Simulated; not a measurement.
Input for the program (plane-wave DFT, PAW):

```yaml
crystal:
  lattice:
    - [2.6597120496, 1.5355854678, 5.6346655955]
    - [-2.6597120496, 1.5355854678, 5.6346655955]
    - [0.0, -3.0711709357, 5.6346655955]
  atoms:
    - { symbol: Mg, position: [0.8388308681, 0.8388308681, 0.8388308681] }
    - { symbol: Mg, position: [0.1611691319, 0.1611691319, 0.1611691319] }
    - { symbol: Ti, position: [0.702985849, 0.297014151, 0.0] }
    - { symbol: Ti, position: [0.297014151, 0.0, 0.702985849] }
    - { symbol: Ti, position: [0.5, 0.5, 0.5] }
    - { symbol: Ti, position: [0.0, 0.702985849, 0.297014151] }
basis:
  ecutwfc: 420
kpoints:
  mp_grid: { grid: [9, 9, 9] }
hamiltonian:
  xc: pbe
scf:
  occupations: { method: gaussian, width: 0.1 }
output:
  forces: true
  stress: true
  eigenvalues: true
```

It can be run as
```bash
dft run input.yaml --threads 1 --pin off --backend cpu --events-out ev --progress --plain --runs-dir out  # memory cap (--max-ram) not shown
```

Theory: DFT PBE, scalar-relativistic, plane waves, PAW.

From the run's log, abridged (iterations and final results):

```
SCF iter   1: F=—  HF=-13843.311122 eV  |F-HF|=—  |Δ(HF+E_count)|=         —  Δρ=5.58e-3  dr2=2.44e-2  ethr=1.77e-3  ⟨swp⟩=5.5  Hψ=13689  notcnv=0
SCF iter   2: F=—  HF=-13843.308349 eV  |F-HF|=—  |Δ(HF+E_count)|=   2.77e-3  Δρ=2.68e-3  dr2=7.06e-3  ethr=3.59e-5  ⟨swp⟩=1.9  Hψ=4467  notcnv=0
SCF iter   3: F=—  HF=-13843.308165 eV  |F-HF|=—  |Δ(HF+E_count)|=   1.84e-4  Δρ=7.55e-4  dr2=7.99e-4  ethr=1.04e-5  ⟨swp⟩=2.0  Hψ=4167  notcnv=0
SCF iter   4: F=—  HF=-13843.308183 eV  |F-HF|=—  |Δ(HF+E_count)|=   1.84e-5  Δρ=2.75e-4  dr2=1.35e-4  ethr=1.18e-6  ⟨swp⟩=2.0  Hψ=4158  notcnv=0
SCF iter   5: F=—  HF=-13843.308171 eV  |F-HF|=—  |Δ(HF+E_count)|=   1.25e-5  Δρ=6.91e-5  dr2=1.17e-5  ethr=1.98e-7  ⟨swp⟩=2.0  Hψ=4565  notcnv=0
SCF iter   6: F=—  HF=-13843.308098 eV  |F-HF|=—  |Δ(HF+E_count)|=   7.24e-5  Δρ=2.39e-5  dr2=6.49e-7  ethr=1.71e-8  ⟨swp⟩=2.0  Hψ=5098  notcnv=0
SCF iter   7: F=-13843.308098 eV  HF=-13843.308098 eV  |F-HF|=4.89e-9  |Δ(HF+E_count)|=   7.47e-8  Δρ=5.40e-6  dr2=3.76e-8  ethr=1.47e-10  ⟨swp⟩=8.0  Hψ=15855  notcnv=0
SCF 1 converged in 7 iterations: F = -13843.308098 eV  dr2 = 3.76e-8
SCF converged after 7 iterations
Free energy (F): -13843.308098 eV
Harris-Foulkes:  -13843.308098 eV  (|F-HF|=4.89e-9)
Internal energy: -13843.245907 eV  (E = F + TS)
E sigma→0 (E₀):  -13843.277003 eV
Entropy (-TS):   -0.062191 eV (-10.365 meV/atom)
Fermi energy:    7.966285 eV
--- Per-component energies (eV) ---
  E_band       = -1548.405186
  E_kinetic    = 1220.574236
  E_local      = -7247.642534  (includes V_loc(G=0)·N_el)
  E_nonlocal   = 227.548566
  E_hartree    = 2769.469841
  E_xc         = -438.140838
  E_vxc        = -549.459858  (∫ρ·V_xc dr)
  E_paw        = -4774.634642  (= ΣΔE_a)
  E_vpaw       = -738.369601  (= ΣTr[D̂ρ^β])
  E_aug_tail   = 0.000487  (compensation charges beyond the density's cutoff)
  E_ewald      = -5600.421024
  E_smearing   = -0.062191  (= −TS)
--- Forces (eV/Å), atoms counted from 1 ---
  atom   1  Mg     0.00000000     0.00000000    -0.27654780
  atom   2  Mg     0.00000000     0.00000000     0.27654780
  atom   3  Ti    -1.04177331     0.00000000     0.00000000
  atom   4  Ti     0.52088666     0.90220216     0.00000000
  atom   5  Ti     0.00000000     0.00000000     0.00000000
  atom   6  Ti     0.52088666    -0.90220216     0.00000000
--- Stress (GPa, compression-positive) ---
       -7.698500       0.000000       0.000000
        0.000000      -7.698500       0.000000
        0.000000       0.000000     -14.655181
  P = ⅓ Tr σ = -10.0174 GPa (-100.174 kbar)
--- Band table (eV; the first three rows and the last of 85) ---
  k-point 0: bands = ["-67.2332", "-67.2307", "-49.3800", "-49.0716", "-48.9976", "-48.9976", "-34.0025", "-34.0025", "-33.9854", "-33.9854", "-33.9706", "-33.9672", "-25.6350", "-25.6077", "-25.6077", "-25.4289", "-25.3791", "-25.3791", "-25.3674", "-25.2876", "-25.2876", "-25.2199", "-25.0145", "-25.0145", "2.1875", "5.7199", "6.8523", "7.1241", "7.1241", "7.4460", "7.4806", "7.6395", "7.6395", "8.0184", "8.0486", "8.0486", "8.1189", "8.6424", "8.6424", "8.8624", "8.8624"]
  k-point 1: bands = ["-67.2331", "-67.2308", "-49.3800", "-49.0703", "-48.9985", "-48.9980", "-34.0026", "-34.0021", "-33.9858", "-33.9852", "-33.9705", "-33.9672", "-25.6348", "-25.6079", "-25.6075", "-25.4352", "-25.3853", "-25.3686", "-25.3643", "-25.2889", "-25.2868", "-25.2116", "-25.0220", "-25.0165", "2.2891", "5.7760", "6.6581", "6.9745", "7.1080", "7.2717", "7.5492", "7.6277", "7.7533", "7.8261", "7.9483", "8.1797", "8.2224", "8.6413", "8.7077", "8.8130", "8.9756"]
  k-point 2: bands = ["-67.2330", "-67.2310", "-49.3799", "-49.0669", "-49.0011", "-48.9989", "-34.0031", "-34.0010", "-33.9869", "-33.9848", "-33.9702", "-33.9675", "-25.6342", "-25.6081", "-25.6075", "-25.4432", "-25.3932", "-25.3605", "-25.3524", "-25.2913", "-25.2842", "-25.1930", "-25.0406", "-25.0218", "2.5898", "5.9225", "6.1129", "6.8531", "6.9545", "6.9913", "7.3731", "7.5660", "7.7187", "7.9627", "8.0423", "8.1699", "8.3129", "8.6359", "8.7087", "8.8490", "9.2485"]
  k-point 84: bands = ["-67.2331", "-67.2308", "-49.3799", "-49.0704", "-48.9985", "-48.9980", "-34.0026", "-34.0021", "-33.9858", "-33.9852", "-33.9704", "-33.9673", "-25.6292", "-25.6076", "-25.6074", "-25.4338", "-25.3853", "-25.3692", "-25.3684", "-25.2899", "-25.2870", "-25.2138", "-25.0219", "-25.0165", "3.2227", "3.8437", "6.6923", "6.9507", "7.1217", "7.4034", "7.4626", "7.5528", "7.6737", "7.7837", "7.8780", "8.0171", "8.6566", "8.7740", "8.8322", "8.9934", "9.1147"]
```

Self-consistency was reached.

Time and hardware: the PBE single point behind this (6 atoms in its input) needed 37 s on one thread (processor not recorded). The program was a development build.
